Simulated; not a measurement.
A run. Input:

Input:
```yaml
crystal:
  lattice:
    - [5.3407642957, 0.0, 0.0]
    - [0.0, 6.0761505764, 0.0]
    - [0.0, 0.0, 3.3419189867]
  atoms:
    - { symbol: Ti, position: [0.5, 0.5, 0.5] }
    - { symbol: Ti, position: [0.0, 0.0, 0.0] }
    - { symbol: S, position: [0.7423618449, 0.1560713027, 0.5] }
    - { symbol: S, position: [0.2576381551, 0.8439286973, 0.5] }
    - { symbol: S, position: [0.2423618449, 0.3439286973, 0.0] }
    - { symbol: S, position: [0.7576381551, 0.6560713027, 0.0] }
kpoints:
  mp_grid: { grid: [8, 7, 12] }
basis: { xc_grid: 2 }
hamiltonian:
  xc: pbesol
  pseudopotentials: { kind: paw }
scf:
  occupations: { method: gaussian, width: 0.05 }
relax:
  f_tol: 0.002
  max_steps: 60
  cell: { stress_tol: 0.015 }
output: { eigenvalues: true }
```

Output (shortened):

```
Pseudopotential: Ti, paw, valence charge 12
Pseudopotential: S, paw, valence charge 6
Functional definition: PBEsol
Crystal: 6 atoms, lattice volume = 108.450 Å³
Basis set: ecut = 420 eV, 2131 PW (Γ), exchange–correlation on 72×90×48 points (8 copies of the dense FFT grid, shifted against one another)
Bands: 30, of which v1, the nominal top of the filled ones, is band 24 counted from 1 (23 counted from 0)
Symmetry: 8 space group operations
Space group: Pnnm (ITA 58), of the structure as read, at distance tolerance 4.8e-5 Å
k-points: 140 of 672
SCF iter   1: F=—  HF=-8494.900674 eV  |F-HF|=—  |Δ(HF+E_count)|=         —  Δρ=6.41e-3  dr2=5.52e-2  ethr=1.77e-3  ⟨swp⟩=5.7  Hψ=17891  notcnv=0
preconditioner: auto → Kerker (q_TF=auto, 2.382 Å⁻¹)
SCF iter   2: F=—  HF=-8494.891147 eV  |F-HF|=—  |Δ(HF+E_count)|=   9.53e-3  Δρ=3.69e-3  dr2=1.97e-2  ethr=1.15e-4  ⟨swp⟩=2.0  Hψ=5930  notcnv=0  defer=218
SCF iter   3: F=—  HF=-8494.887354 eV  |F-HF|=—  |Δ(HF+E_count)|=   3.79e-3  Δρ=4.49e-4  dr2=2.26e-4  ethr=4.09e-5  ⟨swp⟩=2.2  Hψ=6017  notcnv=0  defer=218
SCF iter   4: F=—  HF=-8494.887399 eV  |F-HF|=—  |Δ(HF+E_count)|=   4.57e-5  Δρ=1.90e-4  dr2=4.75e-5  ethr=4.71e-7  ⟨swp⟩=2.3  Hψ=5901  notcnv=0  defer=218
SCF iter   5: F=—  HF=-8494.887437 eV  |F-HF|=—  |Δ(HF+E_count)|=   3.76e-5  Δρ=4.73e-5  dr2=4.37e-6  ethr=9.90e-8  ⟨swp⟩=2.1  Hψ=5927  notcnv=0  defer=218
SCF iter   6: F=—  HF=-8494.887439 eV  |F-HF|=—  |Δ(HF+E_count)|=   1.75e-6  Δρ=1.20e-5  dr2=3.35e-7  ethr=9.11e-9  ⟨swp⟩=2.0  Hψ=5277  notcnv=0  defer=218
SCF iter   7: F=-8494.887439 eV  HF=-8494.887439 eV  |F-HF|=4.51e-9  |Δ(HF+E_count)|=   1.06e-7  Δρ=3.52e-6  dr2=2.17e-8  ethr=2.08e-10  ⟨swp⟩=7.7  Hψ=16106  notcnv=0
SCF 1 converged in 7 iterations: F = -8494.887439 eV  dr2 = 2.17e-8
relax step   1: F+E_penalty+E_count = -8494.88743890 eV  Δ(F+E_penalty+E_count) = +0.000e0 eV  max|allowed force component| = 5.348e-3 eV/Å  Δτ_max = 0.0000 Å  P = +0.004 GPa  Ω = 108.450 Å³  (7 SCF iters, dr2 threshold 1.00e-7 eV, accepted)
Crystal: 6 atoms, lattice volume = 108.406 Å³
iter 1 solved again at ethr=7.79e-8 eV; its pass at ethr=3.10e-3 eV (dr2=3.74e-5 eV) is discarded
SCF iter   1: F=—  HF=-8494.887464 eV  |F-HF|=—  |Δ(HF+E_count)|=         —  Δρ=1.52e-4  dr2=3.64e-5  ethr=7.79e-8  ⟨swp⟩=2.0  Hψ=21154  notcnv=0
preconditioner: auto → Kerker (q_TF=auto, 2.382 Å⁻¹)
SCF iter   2: F=—  HF=-8494.887482 eV  |F-HF|=—  |Δ(HF+E_count)|=   1.75e-5  Δρ=6.97e-5  dr2=7.08e-6  ethr=7.59e-8  ⟨swp⟩=1.1  Hψ=4228  notcnv=0
SCF iter   3: F=—  HF=-8494.887472 eV  |F-HF|=—  |Δ(HF+E_count)|=   9.61e-6  Δρ=1.40e-5  dr2=2.93e-7  ethr=1.48e-8  ⟨swp⟩=1.8  Hψ=4981  notcnv=0
SCF iter   4: F=—  HF=-8494.887473 eV  |F-HF|=—  |Δ(HF+E_count)|=   6.72e-7  Δρ=4.24e-6  dr2=1.99e-8  ethr=6.10e-10  ⟨swp⟩=2.1  Hψ=5519  notcnv=0
iter 5 did not close the SCF: its close was put off for the readings that it lacked (scf_convergence_deferred on its scf_iter line)
SCF iter   5: F=-8494.887473 eV  HF=-8494.887473 eV  |F-HF|=1.36e-10  |Δ(HF+E_count)|=  3.09e-11  Δρ=8.62e-7  dr2=9.87e-10  ethr=4.14e-11  ⟨swp⟩=2.5  Hψ=7120  notcnv=0
SCF iter   6: F=-8494.887473 eV  HF=-8494.887473 eV  |F-HF|=5.46e-12  |Δ(HF+E_count)|=  2.78e-10  Δρ=2.39e-7  dr2=1.22e-10  ethr=2.06e-12  ⟨swp⟩=1.9  Hψ=12907  notcnv=0
SCF 2 converged in 6 iterations: F = -8494.887473 eV  dr2 = 1.22e-10
relax step   2: F+E_penalty+E_count = -8494.88747267 eV  Δ(F+E_penalty+E_count) = -3.377e-5 eV  max|allowed force component| = 3.763e-3 eV/Å  Δτ_max = 0.0017 Å  P = -0.002 GPa  Ω = 108.406 Å³  energy of the carried Pulay correction = +2.557e-6 eV  (6 SCF …
Crystal: 6 atoms, lattice volume = 108.396 Å³
iter 1 solved again at ethr=1.74e-9 eV; its pass at ethr=3.10e-3 eV (dr2=8.37e-7 eV) is discarded
SCF iter   1: F=—  HF=-8494.887469 eV  |F-HF|=—  |Δ(HF+E_count)|=         —  Δρ=3.33e-5  dr2=7.91e-7  ethr=1.74e-9  ⟨swp⟩=2.9  Hψ=21665  notcnv=0
preconditioner: auto → Kerker (q_TF=auto, 2.382 Å⁻¹)
SCF iter   2: F=—  HF=-8494.887482 eV  |F-HF|=—  |Δ(HF+E_count)|=   1.28e-5  Δρ=1.87e-5  dr2=2.49e-7  ethr=1.65e-9  ⟨swp⟩=1.0  Hψ=4200  notcnv=0
SCF iter   3: F=—  HF=-8494.887482 eV  |F-HF|=—  |Δ(HF+E_count)|=   2.87e-8  Δρ=2.77e-6  dr2=8.61e-9  ethr=5.18e-10  ⟨swp⟩=2.1  Hψ=6446  notcnv=0
iter 4 did not close the SCF: its close was put off for the readings that it lacked (scf_convergence_deferred on its scf_iter line)
SCF iter   4: F=-8494.887482 eV  HF=-8494.887482 eV  |F-HF|=2.73e-11  |Δ(HF+E_count)|=  2.91e-11  Δρ=6.88e-7  dr2=6.38e-10  ethr=1.79e-11  ⟨swp⟩=2.9  Hψ=6838  notcnv=0
iter 5 did not close the SCF: its close was put off for the readings that it lacked (scf_convergence_deferred on its scf_iter line)
SCF iter   5: F=-8494.887482 eV  HF=-8494.887482 eV  |F-HF|=9.09e-12  |Δ(HF+E_count)|=  1.51e-10  Δρ=2.18e-7  dr2=8.42e-11  ethr=1.33e-12  ⟨swp⟩=2.1  Hψ=6459  notcnv=0
SCF iter   6: F=-8494.887482 eV  HF=-8494.887482 eV  |F-HF|=0.00e0  |Δ(HF+E_count)|=  2.18e-11  Δρ=6.32e-8  dr2=7.85e-12  ethr=1.00e-12  ⟨swp⟩=2.0  Hψ=12318  notcnv=0
SCF 3 converged in 6 iterations: F = -8494.887482 eV  dr2 = 7.85e-12
relax step   3: F+E_penalty+E_count = -8494.88748214 eV  Δ(F+E_penalty+E_count) = -9.473e-6 eV  max|allowed force component| = 1.554e-3 eV/Å  Δτ_max = 0.0007 Å  P = +0.002 GPa  Ω = 108.396 Å³  energy of the carried Pulay correction = +3.101e-6 eV  (6 SCF …
Crystal: 6 atoms, lattice volume = 108.396 Å³
iter 1 solved again at ethr=7.86e-8 eV; its pass at ethr=3.10e-3 eV (dr2=3.77e-5 eV) is discarded
SCF iter   1: F=—  HF=-8494.887467 eV  |F-HF|=—  |Δ(HF+E_count)|=         —  Δρ=1.23e-6  dr2=1.13e-9  ethr=7.86e-8  ⟨swp⟩=3.0  Hψ=27690  notcnv=0
preconditioner: auto → Kerker (q_TF=auto, 2.382 Å⁻¹)
SCF iter   2: F=—  HF=-8494.887479 eV  |F-HF|=—  |Δ(HF+E_count)|=   1.26e-5  Δρ=6.44e-7  dr2=3.39e-10  ethr=2.35e-12  ⟨swp⟩=3.4  Hψ=9986  notcnv=0
SCF iter   3: F=—  HF=-8494.887479 eV  |F-HF|=—  |Δ(HF+E_count)|=  1.64e-11  Δρ=4.38e-7  dr2=1.45e-10  ethr=1.00e-12  ⟨swp⟩=1.0  Hψ=4200  notcnv=0
iter 4 did not close the SCF: its close was put off for the readings that it lacked (scf_convergence_deferred on its scf_iter line)
SCF iter   4: F=-8494.887479 eV  HF=-8494.887479 eV  |F-HF|=0.00e0  |Δ(HF+E_count)|=  7.28e-12  Δρ=2.86e-8  dr2=5.58e-13  ethr=1.00e-12  ⟨swp⟩=1.0  Hψ=4200  notcnv=0
iter 5 did not close the SCF: its close was put off for the readings that it lacked (scf_convergence_deferred on its scf_iter line)
SCF iter   5: F=-8494.887479 eV  HF=-8494.887479 eV  |F-HF|=0.00e0  |Δ(HF+E_count)|=    0.00e0  Δρ=1.52e-8  dr2=1.40e-13  ethr=1.00e-12  ⟨swp⟩=1.0  Hψ=4200  notcnv=0
iter 6 did not close the SCF: its close was put off for the readings that it lacked (scf_convergence_deferred on its scf_iter line)
SCF iter   6: F=-8494.887479 eV  HF=-8494.887479 eV  |F-HF|=1.82e-12  |Δ(HF+E_count)|=  1.82e-12  Δρ=7.11e-9  dr2=5.59e-14  ethr=1.00e-12  ⟨swp⟩=1.0  Hψ=4200  notcnv=0
iter 7 did not close the SCF: its close was put off for the readings that it lacked (scf_convergence_deferred on its scf_iter line)
SCF iter   7: F=-8494.887479 eV  HF=-8494.887479 eV  |F-HF|=0.00e0  |Δ(HF+E_count)|=    0.00e0  Δρ=5.57e-9  dr2=2.85e-14  ethr=1.00e-12  ⟨swp⟩=1.0  Hψ=4200  notcnv=0
SCF iter   8: F=-8494.887479 eV  HF=-8494.887479 eV  |F-HF|=1.82e-12  |Δ(HF+E_count)|=  1.82e-12  Δρ=3.70e-9  dr2=1.17e-14  ethr=1.00e-12  ⟨swp⟩=2.0  Hψ=11032  notcnv=0
SCF 4 converged in 8 iterations: F = -8494.887479 eV  dr2 = 1.17e-14
relax step   4: F+E_penalty+E_count = -8494.88747914 eV  Δ(F+E_penalty+E_count) = +3.002e-6 eV  max|allowed force component| = 1.553e-3 eV/Å  Δτ_max = 0.0000 Å  P = +0.002 GPa  Ω = 108.396 Å³  stress off target by 1.06e-2 GPa  SCF on the basis re-selected at …
basis re-selected at this cell: Δ(F+E_penalty+E_count) = +3.002e-6 eV, ΔP =  0.000 GPa vs the last step
the relaxation is at rest under the 8 symmetry operations that the run kept from its start: a minimum is not shown …
SCF converged after 8 iterations
Stability not checked: this state was not tested for a lower state beside it, because too few of the mixer's solves of this state at the end of the SCF gave a …
Free energy (F): -8494.887479 eV
Harris-Foulkes:  -8494.887479 eV  (|F-HF|=1.82e-12)
Internal energy: -8494.886891 eV  (E = F + TS)
E sigma→0 (E₀):  -8494.887185 eV
Entropy (-TS):   -0.000588 eV (-0.098 meV/atom)
Fermi energy:    8.427619 eV
--- Per-component energies (eV) ---
  E_band       = -393.345872
  E_kinetic    = 972.805322
  E_local      = -2681.440731  (includes V_loc(G=0)·N_el)
  E_nonlocal   = 128.859619
  E_hartree    = 1069.487081
  E_xc         = -579.924975
  E_vxc        = -595.237971  (∫ρ·V_xc dr)
  E_paw        = -4379.509142  (= ΣΔE_a)
  E_vpaw       = -357.306520  (= ΣTr[D̂ρ^β])
  E_aug_tail   = 0.000246  (compensation charges beyond the density's cutoff)
  E_ewald      = -3025.690878
  E_core_change = 0.526566  (= ΣΔE_core)
  E_smearing   = -0.000588  (= −TS)
  E_closure    =  0.000000  (closes the sum)
  Σ components = -8494.887479   (vs F -8494.887479, Δ=0.00e0)
  [band-id]    e_kinetic+e_local+e_nonlocal+2·e_hartree+e_vxc+e_vpaw+e_augmentation_tail = -393.345873   (vs E_band -393.345872, Δ=-1.09e-6)
--- Forces (eV/Å), atoms counted from 1 ---
  atom   1  Ti     0.00000000     0.00000000     0.00000000
  atom   2  Ti     0.00000000     0.00000000     0.00000000
  atom   3  S     -0.00091183    -0.00155343     0.00000000
  atom   4  S      0.00091183     0.00155343     0.00000000
  atom   5  S     -0.00091183     0.00155343     0.00000000
  atom   6  S      0.00091183    -0.00155343     0.00000000
  max |Σ_I F_I| component: 0.00e0 eV/Å
--- Stress (GPa, compression-positive) ---
       -0.000156       0.000000       0.000000
        0.000000      -0.003963       0.000000
        0.000000       0.000000       0.010561
  P = ⅓ Tr σ = 0.0021 GPa (0.021 kbar)
--- Band table (eV; the first three rows and the last of 140) ---
  k-point 0: bands = ["-48.6996", "-48.6987", "-25.0935", "-25.0863", "-25.0515", "-25.0490", "-25.0161", "-25.0124", "-5.4825", "-3.7233", "-3.6518", "-3.3665", "2.6119", "3.4680", "4.1833", "4.7388", "5.5304", "5.7836", "5.8956", "7.0062", "7.0503", …
  k-point 1: bands = ["-48.6990", "-48.6981", "-25.0927", "-25.0857", "-25.0596", "-25.0573", "-25.0146", "-25.0111", "-5.4149", "-3.6891", "-3.6353", "-3.3596", "2.6974", "3.5354", "4.2389", "4.6299", "5.3187", "5.9612", "5.9834", "6.4926", "7.0700", …
  k-point 2: bands = ["-48.6974", "-48.6966", "-25.0903", "-25.0842", "-25.0819", "-25.0799", "-25.0105", "-25.0074", "-5.2182", "-3.6006", "-3.5894", "-3.3417", "2.9452", "3.7333", "4.3886", "4.4081", "5.0516", "5.6012", "6.1067", "6.1600", "6.9252", …
  k-point 139: bands = ["-48.6905", "-48.6905", "-25.1716", "-25.1716", "-25.0794", "-25.0794", "-24.9932", "-24.9932", "-3.6820", "-3.6820", "-3.3762", "-3.3762", "3.2637", "3.2637", "3.5391", "3.5391", "5.2839", "5.2839", "5.4768", "5.4768", "6.9791", …
--- Relaxed structure (3 steps of the walk, 3 accepted, 1 SCFs on fresh bases) ---
  F+E_penalty+E_count = -8494.88747914 eV   max|allowed force component| = 1.553e-3 eV/Å   (the final SCF, on the basis selected at the relaxed cell)
  cell:  # Å, volume = 108.3962 Å³
    - [5.33971681478393, 0.0, 0.0]
    - [0.0, 6.0786399501182835, 0.0]
    - [0.0, 0.0, 3.339562746323211]
  atoms:
    - { symbol: Ti, position: [0.5, 0.5, 0.5] }
    - { symbol: Ti, position: [0.0, 0.0, 0.0] }
    - { symbol: S, position: [0.7419820392136852, 0.15594940123915202, 0.5] }
    - { symbol: S, position: [0.25801796078631484, 0.844050598760848, 0.5] }
    - { symbol: S, position: [0.24198203921368516, 0.3440505987608479, 0.0] }
    - { symbol: S, position: [0.7580179607863148, 0.655949401239152, 0.0] }
```

Cost: around 2.5 core-minutes (rough) on shared cores.

The first step of the workflow began from a Materials Project structure, measured or hypothetical; the Crystallography Open Database copy checked does not list it. It is not the phase usual at ambient conditions (space group No. 164). The cell was relaxed with PBEsol under the symmetry of its start; its stability against distortions is not shown here. No spin polarisation was allowed.

Potentials: the later of the program's two PAW sets.

The program is a plane-wave DFT code.
